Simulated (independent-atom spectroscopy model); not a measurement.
# Angle-resolved photoemission from 0.46 nm HfO₂ on SrTiO₃

Calculated: angle-resolved photoelectron peak ratio of a uniform film on a substrate, with effective attenuation lengths from TPP-2M inelastic mean free paths (nominal band gaps) corrected for elastic scattering by the single-scattering albedo, Dirac-Hartree-Slater cross sections, magic-angle geometry in the dipole approximation. Angles are from the surface normal. Film HfO₂ (9.62 g/cm³) on SrTiO₃ (5.12 g/cm³), photon energy 1486.7 eV, peaks Hf 4d5/2 (film) and Ti 2p3/2 (substrate).

Attenuation lengths: 1.65 nm for the film peak in the film, 1.39 nm for the substrate peak in the film and 1.69 nm in the substrate.

The ratio is R = R∞·[1 − exp(−d/(L_f cos θ))]/exp(−d/(L_s cos θ)), with L_f and L_s the first two lengths and R∞ = 2.775 the ratio of the bulk signals, which holds the third.

```
emission angle (°)  film/substrate ratio
                 0                 0.939
                10                 0.956
                20                  1.01
                30                  1.12
                40                  1.30
                45                  1.44
                50                  1.63
                55                  1.90
```
